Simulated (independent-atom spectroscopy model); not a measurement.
# X-ray reflectivity of Hf / InP / SiC

Calculated: specular X-ray reflectivity by Parratt recursion with Névot-Croce roughness and Henke factors; no beam divergence or background; θ is the grazing angle of incidence, not 2θ. Photon energy 6930.3 eV; layers from the top.

| layer | density (g/cm³) | thickness (nm) | roughness of its top (nm) |
| --- | --- | --- | --- |
| Hf | 11.91 | 2.77 | 0.79 |
| InP | 4.63 | 3.19 | 0.59 |
| SiC | 3.21 | substrate | 0.71 |

(θ (°), log₁₀ R): (0.100, -0.02), (0.150, -0.04), (0.200, -0.05), (0.250, -0.07), (0.300, -0.14), (0.350, -0.41), (0.400, -0.57), (0.450, -0.72), (0.500, -0.86), (0.550, -1.00), (0.600, -1.14), (0.650, -1.28), (0.700, -1.42), (0.750, -1.57), (0.800, -1.70), (0.850, -1.84), (0.900, -1.97), (0.950, -2.10), (1.000, -2.23), (1.050, -2.36), (1.100, -2.48), (1.150, -2.60), (1.200, -2.73), (1.250, -2.85), (1.300, -2.99), (1.350, -3.13), (1.400, -3.29), (1.450, -3.45), (1.500, -3.63), (1.550, -3.83), (1.600, -4.05), (1.650, -4.31), (1.700, -4.59), (1.750, -4.94), (1.800, -5.36), (1.850, -5.87), (1.900, -6.16), (1.950, -5.94), (2.000, -5.70), (2.050, -5.55), (2.100, -5.47), (2.150, -5.43), (2.200, -5.42), (2.250, -5.44), (2.300, -5.47), (2.350, -5.51), (2.400, -5.57), (2.450, -5.63), (2.500, -5.69), (2.550, -5.76), (2.600, -5.84), (2.650, -5.92), (2.700, -6.00), (2.750, -6.09), (2.800, -6.19), (2.850, -6.28), (2.900, -6.39), (2.950, -6.50), (3.000, -6.61), (3.050, -6.73)

The reflectivity stays below one half from 0.35° on. Away from its ends the grid shows 1 minimum deeper than 0.02 in log₁₀ R, and log₁₀ R is -6.7 at 3.05°.
